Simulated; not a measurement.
CdSe:
```cif
data_CdSe
_chemical_formula_sum 'Se1 Cd1'
_space_group_name_H-M_alt 'P 1'
_space_group_IT_number 1
_cell_length_a 4.05689
_cell_length_b 4.05689
_cell_length_c 4.05689
_cell_angle_alpha 60.000
_cell_angle_beta 60.000
_cell_angle_gamma 60.000
loop_
_space_group_symop_operation_xyz
  'x, y, z'
loop_
_atom_site_label
_atom_site_type_symbol
_atom_site_fract_x
_atom_site_fract_y
_atom_site_fract_z
_atom_site_occupancy
Se1 Se 0.00000 0.00000 0.00000 1
Cd1 Cd 0.50000 0.50000 0.50000 1
```

Relaxed with PBE.

Question: Decompose the optical modes at the zone centre into irreducible representations, and say which are infrared and Raman allowed.

Answer: Point group m-3m: Γ_opt = T1u. Infrared: T1u. Raman: none.

Question: Assign frequencies (DFPT, PBE (plane waves, PAW)).

Answer: T1u 82 cm⁻¹.

Space group Fm-3m (rock salt). This is a known high-pressure phase of the composition, computed here at zero pressure and temperature. The cell was relaxed with PBE under the symmetry of its start; of distortions, only those at the zone centre were tested. As this level gives no gap, phonon frequencies hold no LO–TO term and depend on the k-mesh and smearing (Fermi–Dirac, 0.1 eV here).

Potentials: the later of the program's two PAW sets.
